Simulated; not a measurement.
AcC in the NiAs-type structure

Computed with an electronic-structure code (plane waves, PAW, 600 eV cutoff): PBE, scalar-relativistic, no spin polarisation, Γ-centred 7×7×4 mesh, 0.05 eV Gaussian smearing. The datasets are the program's generated set soft_2.

```yaml
crystal:
  lattice:
    - [7.76770, 0.00000, 0.00000]
    - [-1.94193, 3.36351, 0.00000]
    - [0.00000, 0.00000, 6.85939]
  atoms:
    - { symbol: Ac, position: [0.00000, 0.00000, 0.00000] }
    - { symbol: Ac, position: [0.00000, 0.00000, 0.50000] }
    - { symbol: C, position: [0.16667, 0.66667, 0.25000] }
    - { symbol: C, position: [0.33333, 0.33333, 0.75000] }
    - { symbol: Ac, position: [0.50000, 0.00000, 0.00000] }
    - { symbol: Ac, position: [0.50000, 0.00000, 0.50000] }
    - { symbol: C, position: [0.66667, 0.66667, 0.25000] }
    - { symbol: C, position: [0.83333, 0.33333, 0.75000] }
```

The structure was built from a prototype; whether the compound forms in it isn't claimed.

The cell above (space group P6_3/mmc at a tolerance of 0.05 Å) comes from a relaxation within its symmetry on a finer mesh. All atoms were then moved at random (spread 0.10 Å) and the cell was relaxed without symmetry at fixed volume.

A non-hydrostatic stress of up to 0.2 GPa remains in this cell.

Does the structure survive?

It doesn't stay. The energy falls by 204.4 meV/atom and the symmetry goes from P6_3/mmc to I4/mmm (No. 139, tolerance 0.05 Å). It stays metallic. At this fixed volume the new structure stands at 1.1 GPa, so it isn't at equilibrium, and relaxing the volume would lower it further.

The relaxed cell:

```xyz
8
Lattice="7.1181 -0.3822 -0.3247 -1.9450 3.3671 0.3234 -0.2867 0.4940 7.7643" Properties=species:S:1:pos:R:3 pbc="T T T"
Ac   -0.0284    0.0323    0.9712
Ac   -0.1697    0.2758    4.8522
C    -1.0753    1.8368    3.0735
C     2.4154    1.7695    4.8522
Ac    3.6023   -0.2831   -1.1327
Ac    3.4597   -0.0366    2.7490
C     2.5515    1.5226    0.9709
C     5.9004    1.7003    6.6305
```

Conventional cell at that tolerance: a = 4.21 Å, b = 4.21 Å, c = 5.06 Å, α = 90.00°, β = 90.00°, γ = 90.00°.

step (a selection, trial steps included), E − E(end) (meV/atom) and a bar:
```
        1      242.7 ##############################
        2      215.6 ###########################
        3      200.5 #########################
        4      194.1 ########################
        6      173.0 #####################
        7      157.2 ###################
        8      138.2 #################
        9      117.7 ###############
       10       89.4 ###########
       11       67.9 ########
       13       15.8 ##
       14        1.2 
       15        0.3 
       16        0.0
```

These numbers lack spin–orbit coupling. The k-mesh is coarse, so small energy differences aren't converged.

Wall time of the runs with 8 atoms in the input, where recorded: PBE single point, 15 s; PBE fixed-volume relaxation, 16 min. They ran on 2 threads (processor not recorded). The times give a sense of scale, and aren't a controlled comparison. The program was a development build.
